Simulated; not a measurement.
Each is relaxed and computed with r²SCAN in a plane-wave PAW code. Which is the only metal?
(A) GeMo, rock salt
(B) KBr, rock salt
(C) AlN, rock salt
(D) BeS, rock salt

A, GeMo, rock salt. GeMo: metal; BeS: gap 1.33 eV (indirect); AlN: gap 5.52 eV (indirect); KBr: gap 5.07 eV (direct). Constructed cells (a structure type filled with these elements, in neither database checked): GeMo, rock salt. Typed or built starts, not in the databases checked: BeS, rock salt. Not the usual ambient phase: AlN, rock salt (usually wurtzite); BeS, rock salt (usually zinc blende). Unstable at this level: GeMo, rock salt. All cells were relaxed under the symmetry of their starts (and spin orders); stability against distortions was not tested throughout. Rows with no word on spin ran without spin polarisation. Spin–orbit coupling is left out wherever it is not named.

Potentials: the later of the program's two PAW sets.
